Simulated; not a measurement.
ZrO$_{2}$ (P4_2/nmc), relaxed and computed with several functionals (plane waves, PAW).

```csv
functional,a (Å),c (Å),V (Å³/atom),gap (eV),B₀ by P(V) fit (GPa)
PBE,3.621,5.284,11.55,4.04,154
LDA,3.558,5.113,10.79,3.99,203
PBEsol,3.584,5.179,11.09,4.00,181
r²SCAN,3.601,5.230,11.30,4.60,179
HSE06,3.588,5.201,11.16,5.74,178
```

Not the usual ambient phase: ZrO2, P4_2/nmc (Zr on 2a, O on 4d). All cells were relaxed under the symmetry of their starts (and spin orders); stability against distortions was not tested throughout. Rows with no word on spin ran without spin polarisation. Scalar-relativistic: spin–orbit coupling is off unless named, which matters more the heavier the elements.

Potentials: the earlier of the program's two PAW sets. The files were generated under PBE; for other functionals the program regenerates the frozen cores, and for LDA and PBEsol the local potential too.

The program is a plane-wave DFT code.
